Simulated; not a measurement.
**Is this In₇W stable against decomposition?**

Level of theory: DFT PBE, scalar-relativistic, plane waves, PAW. All cells share a 420 eV cutoff and Γ-centred k meshes spaced about 0.3 Å⁻¹ or finer (0.25 for metals, 2π included). No spin polarisation.

Formation energies are uncorrected and refer to the elements' standard structures at the same level.

All energies are static (0 K, no zero-point motion). These runs have no spin–orbit coupling, which can matter for W.

The competitors are the elements and 1 reference phase of this chemical system (from databases or known types: In2W), relaxed at the same level; other known phases may be missing.

The candidate was reached from: a cell proposed by chemical analogy.

Space group P4/nmm:1 (No. 129). a = 3.290 Å, b = 3.290 Å, c = 37.794 Å, α = 90.00°, β = 90.00°, γ = 90.00°
```csv
atom,site,symmetry,x,y,z
In,2c,4mm,0.5000,0.0000,0.5333
In,2c,4mm,0.5000,0.0000,0.4007
In,2c,4mm,0.0000,0.5000,0.7315
In,2c,4mm,0.5000,0.0000,0.6653
In,2c,4mm,0.0000,0.5000,0.8660
In,2c,4mm,0.5000,0.0000,0.7973
In,2c,4mm,0.0000,0.5000,0.0673
W,2c,4mm,0.0000,0.5000,0.9830
```

Q: Is it stable, and against what?

A: Not stable. Its formation energy is 0.109 eV/atom. The lowest competing mixture at this composition is this:

| phase | space group | source | share of atoms | ΔE_f (eV/atom) |
| --- | --- | --- | --- | --- |
| In | - | element | 0.8750 | -0.0017 |
| W | - | element | 0.1250 | 0.000 |

The lowest database cell of In (-0.0017) lies slightly below the reference, hence the non-zero entry.

The mixture lies at -0.001 eV/atom, and the candidate lies 110 meV/atom above it (111 meV/atom from unrounded values). The candidate matches no cell in the subsets of the Crystallography Open Database and the Materials Project at hand. It is metastable at best. Phonons aren't part of this comparison.
